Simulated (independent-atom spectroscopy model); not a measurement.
## X-ray reflectivity of SnO₂ / CuO / Sn / AlAs / SiO₂

Simulated: specular X-ray reflectivity by Parratt recursion with Névot-Croce roughness and Henke factors; no beam divergence or background; θ is the grazing angle of incidence, not 2θ. Photon energy 10000 eV; layers from the top.

```csv
layer,density (g/cm³),thickness (nm),roughness of its top (nm)
SnO₂,6.12,27.9,0.19
CuO,5.84,3.82,0.18
Sn,7.08,13.6,0.64
AlAs,3.44,2.32,0.21
SiO₂,2.2,substrate,0.13
```

(θ (°), log₁₀ R): (0.070, -0.01), (0.090, -0.02), (0.110, -0.02), (0.130, -0.03), (0.150, -0.03), (0.170, -0.04), (0.190, -0.05), (0.210, -0.06), (0.230, -0.08), (0.250, -0.12), (0.270, -0.26), (0.290, -0.61), (0.310, -1.03), (0.330, -1.00), (0.350, -1.22), (0.370, -1.60), (0.390, -1.40), (0.410, -1.93), (0.430, -1.70), (0.450, -1.66), (0.470, -2.38), (0.490, -2.12), (0.510, -1.84), (0.530, -2.20), (0.550, -2.69), (0.570, -2.27), (0.590, -2.37), (0.610, -2.75), (0.630, -2.49), (0.650, -2.43), (0.670, -2.89), (0.690, -3.08), (0.710, -2.59), (0.730, -2.61), (0.750, -3.11), (0.770, -3.22), (0.790, -2.86), (0.810, -2.97), (0.830, -3.35), (0.850, -3.13), (0.870, -2.99), (0.890, -3.31), (0.910, -3.70), (0.930, -3.18), (0.950, -3.08), (0.970, -3.49), (0.990, -3.86), (1.010, -3.31), (1.030, -3.28), (1.050, -3.78)

The reflectivity stays below one half from 0.29° on. Away from its ends the grid shows 11 minima deeper than 0.02 in log₁₀ R, and log₁₀ R is -3.8 at 1.05°. Above the critical angle this step would barely resolve the fastest fringes.
